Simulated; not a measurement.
Consider the following.

FePt:
```xyz
2
Lattice="2.6883 0.0000 0.0000 0.0000 2.6883 0.0000 0.0000 0.0000 3.7129" Properties=species:S:1:pos:R:3 pbc="T T T"
Fe     0.0000     0.0000     0.0000
Pt     1.3441     1.3441     1.8564
```
The run is spin-polarised.

This is the PBEsol-relaxed structure.

Problem. All from DFT-PBEsol with PAW potentials, unless another level is named. Predict the magnetic order.

Solution. ferromagnetic, but only as a near tie: the antiferromagnet with Fe layers alternating along c, q = (0 0 1)/2, came out marginally lower on the coarse meshes, and the ferromagnet was kept as the first start. These runs don't settle the order between the two.

Space group P4/mmm (L1₀ or tetragonal B2). Symmetry was held in the PBEsol relaxation. Magnetic state: ferromagnetic, chosen from 5 collinear starts compared on coarse meshes (ties went to the first, and starts can fall back to one state), not a proven ground state. Textbook magnetic order: ferromagnetic. Scalar-relativistic: spin–orbit coupling is off unless named, which matters more the heavier the elements.

Potentials: the earlier of the program's two PAW sets. The files were generated under PBE; for other functionals the program regenerates the frozen cores, and for LDA and PBEsol the local potential too.
